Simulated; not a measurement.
# WO₃, first-principles data

WO3 (ReO3 type, Pm-3m), a = 3.7833 Å, b = 3.7833 Å, c = 3.7833 Å, α = 90.00°, β = 90.00°, γ = 90.00°.

Space group Pm-3m (No. 221), ReO3 type; conventional cell a = b = c = 3.783 Å, α = β = γ = 90.00°.

Method: the unnamed program at the HSE06 level (PAW). Structure relaxed to zero pressure with the same functional. Other levels are named where they apply.

Cell and energy:

- Volume per atom = 13.54 Å³
- Density = 7.11 g/cm³

Electronic structure:

- Band gap = 1.75 eV (indirect)
- Valence-band maximum = at R
- Conduction-band minimum = at Γ
- Smallest direct gap on the standard path = 2.85 eV
- Gap with spin–orbit coupling = 1.56 eV (at the special points and the edges found without it)

Mechanics:

* **Bulk modulus (Birch–Murnaghan fit)**: 2680 kbar
* **Pressure derivative B′**: 4.4

Charges:

- Bader charges: W +3.34, O -1.11 e

The first step of the workflow began from a Materials Project structure, measured or hypothetical; the Crystallography Open Database copy checked does not list it. COD files the formula under space group No. 2, 14, 62, 129, 130, 191. Its standing as an ambient phase is unchecked. Symmetry was held in the HSE06 relaxation; whether a distortion lowers the energy is not shown. The run is not spin-polarised. The hybrid was solved on a coarse mesh, the path and, where they were found, the r²SCAN edge points; its band edges are the extreme levels among these. Scalar-relativistic: spin–orbit coupling is off unless named, which matters more the heavier the elements.

Potentials: the earlier of the program's two PAW sets. The files were generated under PBE; for other functionals the program regenerates the frozen cores, and for LDA and PBEsol the local potential too.
